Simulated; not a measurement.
Input:

Input:
```yaml
crystal:
  lattice:
    - [3.1800000935, 0.0, 0.0]
    - [-1.5900000468, 2.753960865, 0.0]
    - [0.0, 0.0, 39.0]
  periodic: [true, true, false]
  atoms:
    - { symbol: Nb, position: [0.6666666667, 0.3333333333, 0.4692308] }
    - { symbol: C, position: [0.0, 0.0, 0.5] }
    - { symbol: Nb, position: [0.3333333333, 0.6666666667, 0.5307692] }
    - { symbol: N, position: [0.6666666667, 0.3333333333, 0.5576923] }
    - { symbol: N, position: [0.3333333333, 0.6666666667, 0.4423077] }
    - { symbol: H, position: [0.6666666667, 0.3333333333, 0.5838462] }
    - { symbol: H, position: [0.3333333333, 0.6666666667, 0.4161538] }
kpoints:
  mp_grid: { grid: [12, 12, 1] }
basis: { xc_grid: 2 }
hamiltonian:
  xc: pbe
  pseudopotentials: { kind: paw }
scf:
  occupations: { method: gaussian, width: 0.05 }
relax:
  f_tol: 0.02
  max_steps: 150
  cell: {}
output:
  eigenvalues: true
```

Output (shortened):

```
Pseudopotential: Nb, paw, valence charge 13
Pseudopotential: C, paw, valence charge 4
Pseudopotential: N, paw, valence charge 5
Pseudopotential: H, paw, valence charge 1
Functional definition: PBE
Crystal: 7 atoms, lattice volume = 341.546 Å³
Basis set: ecut = 420 eV, 6695 PW (Γ), exchange–correlation on 48×48×540 points (8 copies of the dense FFT grid, shifted against one another)
Bands: 28, of which v1, the nominal top of the filled ones, is band 21 counted from 1 (20 counted from 0)
Symmetry: 12 space group operations
Space group: P-3m1 (ITA 164), of the structure as read, at distance tolerance 7.0e-5 Å
k-points: 19 of 144
SCF 1 converged in 8 iterations: F = -10158.718759 eV  dr2 = 1.22e-10
relax step   1: F+E_penalty+E_count = -10158.71875890 eV  Δ(F+E_penalty+E_count) = +0.000e0 eV  max|allowed force component| = 2.073e0 eV/Å  Δτ_max = 0.0000 Å  P = +6.848 N/m  Ω = 341.546 Å³  fix = [c, alpha, beta]  reactions: c +0.000 N/m  (8 SCF iters, dr2 …
Crystal: 7 atoms, lattice volume = 338.489 Å³
Basis set: ecut = 420 eV, 6551 PW (Γ), exchange–correlation on 48×48×540 points (8 copies of the dense FFT grid, shifted against one another)
the search or the solves at the SCF's close seem to have found levels that the self-consistency loop had missed (the run counts 1) …
SCF 2 converged in 9 iterations: F = -10159.038727 eV  dr2 = 5.09e-10
relax step   2: F+E_penalty+E_count = -10159.03872712 eV  Δ(F+E_penalty+E_count) = -3.200e-1 eV  max|allowed force component| = 2.896e-1 eV/Å  Δτ_max = 0.1991 Å  P = -0.829 N/m  Ω = 338.489 Å³  energy of the carried Pulay correction = +1.717e-3 eV  fix = [c, …
Crystal: 7 atoms, lattice volume = 340.163 Å³
Basis set: ecut = 420 eV, 6671 PW (Γ), exchange–correlation on 48×48×540 points (8 copies of the dense FFT grid, shifted against one another)
SCF 3 converged in 7 iterations: F = -10159.047906 eV  dr2 = 4.76e-8
relax step   3: F+E_penalty+E_count = -10159.04790595 eV  Δ(F+E_penalty+E_count) = -9.179e-3 eV  max|allowed force component| = 4.948e-2 eV/Å  Δτ_max = 0.0319 Å  P = -0.521 N/m  Ω = 340.163 Å³  energy of the carried Pulay correction = +7.753e-4 eV  fix = [c, …
Crystal: 7 atoms, lattice volume = 339.535 Å³
Basis set: ecut = 420 eV, 6635 PW (Γ), exchange–correlation on 48×48×540 points (8 copies of the dense FFT grid, shifted against one another)
SCF 4 converged in 5 iterations: F = -10159.048597 eV  dr2 = 6.59e-8
relax step   4: F+E_penalty+E_count = -10159.04859702 eV  Δ(F+E_penalty+E_count) = -6.911e-4 eV  max|allowed force component| = 1.711e-2 eV/Å  Δτ_max = 0.0003 Å  P = -0.120 N/m  Ω = 339.535 Å³  energy of the carried Pulay correction = +1.128e-3 eV  fix = [c, …
Crystal: 7 atoms, lattice volume = 339.306 Å³
Basis set: ecut = 420 eV, 6611 PW (Γ), exchange–correlation on 48×48×540 points (8 copies of the dense FFT grid, shifted against one another)
SCF 5 converged in 4 iterations: F = -10159.048756 eV  dr2 = 1.30e-8
relax step   5: F+E_penalty+E_count = -10159.04875645 eV  Δ(F+E_penalty+E_count) = -1.594e-4 eV  max|allowed force component| = 2.199e-3 eV/Å  Δτ_max = 0.0008 Å  P = -0.002 N/m  Ω = 339.306 Å³  energy of the carried Pulay correction = +1.257e-3 eV  fix = [c, …
Crystal: 7 atoms, lattice volume = 339.306 Å³
SCF 6 converged in 5 iterations: F = -10159.047542 eV  dr2 = 1.76e-11
relax step   6: F+E_penalty+E_count = -10159.04754183 eV  Δ(F+E_penalty+E_count) = +1.215e-3 eV  max|allowed force component| = 2.172e-3 eV/Å  Δτ_max = 0.0000 Å  P = -0.027 N/m  Ω = 339.306 Å³  fix = [c, alpha, beta]  reactions: c  0.000 N/m  stress off …
SCF converged after 5 iterations
Stability not checked: this state was not tested for a lower state beside it, because too few of the mixer's solves of this state at the end of the SCF gave a …
Free energy (F): -10159.047542 eV
Harris-Foulkes:  -10159.047542 eV  (|F-HF|=1.62e-10)
Internal energy: -10159.042848 eV  (E = F + TS)
E sigma→0 (E₀):  -10159.045195 eV
Entropy (-TS):   -0.004694 eV (-0.671 meV/atom)
Fermi energy:    -2.638089 eV
--- Per-component energies (eV) ---
  E_band       = -889.857525
  E_kinetic    = 1168.020581
  E_local      = -143744.011413  (includes V_loc(G=0)·N_el)
  E_nonlocal   = 354.153460
  E_hartree    = 71126.602678
  E_xc         = -538.692277
  E_vxc        = -663.202415  (∫ρ·V_xc dr)
  E_paw        = -6499.210188  (= ΣΔE_a)
  E_vpaw       = -258.019867  (= ΣTr[D̂ρ^β])
  E_aug_tail   = -0.002405  (compensation charges beyond the density's cutoff)
  E_ewald      = 67974.096715
  E_smearing   = -0.004694  (= −TS)
  E_closure    =  0.000000  (closes the sum)
  Σ components = -10159.047542   (vs F -10159.047542, Δ=0.00e0)
--- Forces (eV/Å), atoms counted from 1 ---
  atom   1  Nb     0.00000000     0.00000000     0.00217224
  atom   2  C      0.00000000     0.00000000     0.00000000
  atom   3  Nb     0.00000000     0.00000000    -0.00217224
  atom   4  N      0.00000000     0.00000000     0.00198589
  atom   5  N      0.00000000     0.00000000    -0.00198589
  atom   6  H      0.00000000     0.00000000    -0.00040185
  atom   7  H      0.00000000     0.00000000     0.00040185
  max |Σ_I F_I| component: 6.65e-18 eV/Å
--- 2D stress c σ (N/m, compression-positive) ---
       -0.026625       0.000000       0.000000
        0.000000      -0.026625       0.000000
        0.000000       0.000000       0.000000
  P = ½ c Tr σ = -0.0266 N/m
--- Band table (eV; the first three rows and the last of 19) ---
  k-point 0: bands = ["-58.5366", "-58.4616", "-34.8692", "-34.3582", "-34.3582", "-34.3523", "-34.2985", "-34.2985", "-18.6919", "-18.5212", "-14.5411", "-10.9837", "-9.4021", "-7.7978", "-7.7978", "-6.2018", "-6.2018", "-6.1788", "-3.6015", "-3.6015", …
  k-point 1: bands = ["-58.5308", "-58.4580", "-34.8560", "-34.4279", "-34.3722", "-34.3416", "-34.3253", "-34.3038", "-18.6340", "-18.4865", "-14.5092", "-10.8572", "-9.5975", "-7.7149", "-7.5625", "-6.9361", "-6.1535", "-5.6003", "-4.4796", "-4.1987", …
  k-point 2: bands = ["-58.5148", "-58.4485", "-34.8232", "-34.5576", "-34.4474", "-34.4081", "-34.3202", "-34.3171", "-18.4871", "-18.3958", "-14.4184", "-10.5326", "-9.8788", "-7.6404", "-7.5112", "-7.1318", "-6.0638", "-5.7415", "-5.2440", "-4.7398", …
  k-point 18: bands = ["-58.4203", "-58.4203", "-34.8613", "-34.8427", "-34.8427", "-34.6623", "-34.4026", "-34.4026", "-17.9856", "-17.9856", "-13.8419", "-9.5208", "-9.5208", "-8.1294", "-8.1294", "-7.4502", "-7.3340", "-6.8915", "-5.6541", "-5.6541", …
  ° read free of the cell's end (the report's vacuum.weakly_bound_levels)
--- Relaxed structure (5 steps of the walk, 5 accepted, 1 SCFs on fresh bases) ---
  F+E_penalty+E_count = -10159.04754183 eV   max|allowed force component| = 2.172e-3 eV/Å   (the final SCF, on the basis selected at the relaxed cell)
  cell:  # Å, volume = 339.3064 Å³
    - [3.169555715190704, 2.8772686258726025e-11, 4.2389852858385085e-82]
    - [-1.5847778576202698, 2.7449157680509177, -2.506042763243479e-82]
    - [5.198755386391835e-81, -5.474099099561271e-82, 39.0]
  atoms:
    - { symbol: Nb, position: [0.6666666666666666, 0.3333333333333333, 0.4683279610130403] }
    - { symbol: C, position: [0.0, 0.0, 0.5] }
    - { symbol: Nb, position: [0.3333333333333333, 0.6666666666666666, 0.5316720389869599] }
    - { symbol: N, position: [0.6666666666666666, 0.3333333333333333, 0.5619872212968078] }
    - { symbol: N, position: [0.3333333333333333, 0.6666666666666666, 0.43801277870319233] }
    - { symbol: H, position: [0.6666666666666666, 0.3333333333333333, 0.5881890337775021] }
    - { symbol: H, position: [0.3333333333333333, 0.6666666666666666, 0.411810966222498] }
```

Cost: very roughly 80 core-seconds on shared cores.

The layer was typed in or built on a layer type; whether it exists free-standing was not checked. Symmetry was held in the PBE relaxation; whether a distortion lowers the energy is not shown. The run is not spin-polarised. Spin–orbit coupling is left out wherever it is not named.

Potentials: the later of the program's two PAW sets.

The program is a plane-wave DFT code.
